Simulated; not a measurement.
The relaxed structure here is a generated cell of GaN: the first start was made by placing the elements on the sites of a structure type, and the end was not matched to a known phase here, so it may be hypothetical. Known forms of GaN include space group No. 186, 216.

The end point of a relaxation of GaN. Space group I4/mcm (No. 140), AFLOW prototype AB_tI16_140_ab_h (B37, as in TlSe). The numbers are results of r2SCAN (plane waves to 500 eV, PAW, scalar-relativistic), not measurements.

```cif
data_Ga4N4
_chemical_formula_sum 'N4 Ga4'
_space_group_name_H-M_alt 'P 1'
_space_group_IT_number 1
_cell_length_a 4.86227
_cell_length_b 4.86227
_cell_length_c 4.86227
_cell_angle_alpha 107.402
_cell_angle_beta 107.402
_cell_angle_gamma 113.693
loop_
_space_group_symop_operation_xyz
  'x, y, z'
loop_
_atom_site_label
_atom_site_type_symbol
_atom_site_fract_x
_atom_site_fract_y
_atom_site_fract_z
_atom_site_occupancy
N1 N 0.75000 0.75000 0.00000 1
N2 N 0.25000 0.25000 0.00000 1
N3 N 0.25000 0.75000 0.50000 1
N4 N 0.75000 0.25000 0.50000 1
Ga1 Ga 0.17279 0.67279 0.84558 1
Ga2 Ga 0.32721 0.17279 0.50000 1
Ga3 Ga 0.67279 0.82721 0.50000 1
Ga4 Ga 0.82721 0.32721 0.15442 1
```

| Item | Value |
|---|---|
| Volume per atom | 11.02 Å³ |
| Density | 6.31 g/cm³ |
| Band gap | no gap (metallic) |
| Density of states at the Fermi level | about 0.22 states/eV/atom (0.05 eV Fermi–Dirac broadening, 12×12×12 k-mesh) |
| Shortest distances | Ga–N 1.94 Å; N–N 2.66 Å; Ga–Ga 2.81 Å |
| k-mesh | 12×12×12 |

Band energies at high-symmetry points (eV from the Fermi level; labels of this space group; no spin-orbit coupling), from −5 eV up to 3.9 eV:

```csv
point,energies
Γ,-2.41 -2.20 -2.20 -2.02 -1.31 -0.99 -0.99 0.09 0.09 0.83
X,-4.89 -3.86 -3.85 -2.72 -2.68 -1.47 -0.93 0.69 1.08 1.89 1.94 2.94
M,-4.23 -3.39 -3.39 -1.05 -1.03 -1.03 -0.45 -0.45 0.80 2.74 2.97 2.97 3.59
Z,-4.17 -3.46 -3.46 -1.19 -1.02 -1.02 -0.47 -0.47 0.66 2.30 3.07 3.07 3.55
Z0,-4.17 -3.46 -3.46 -1.19 -1.02 -1.02 -0.47 -0.47 0.66 2.30 3.07 3.07 3.55
P,-3.97 -3.97 -3.97 -3.97 -2.88 -2.88 -2.51 -2.51 2.65 2.65 2.76 2.76
N,-4.73 -4.73 -3.05 -3.05 -2.26 -2.26 -0.86 -0.86 1.63 1.63 2.60 2.60
```

The run was done without spin polarisation, so a magnetic state was not tested.

The run could not lose the symmetry of its start: the end is stationary, and may be a saddle point rather than a minimum.
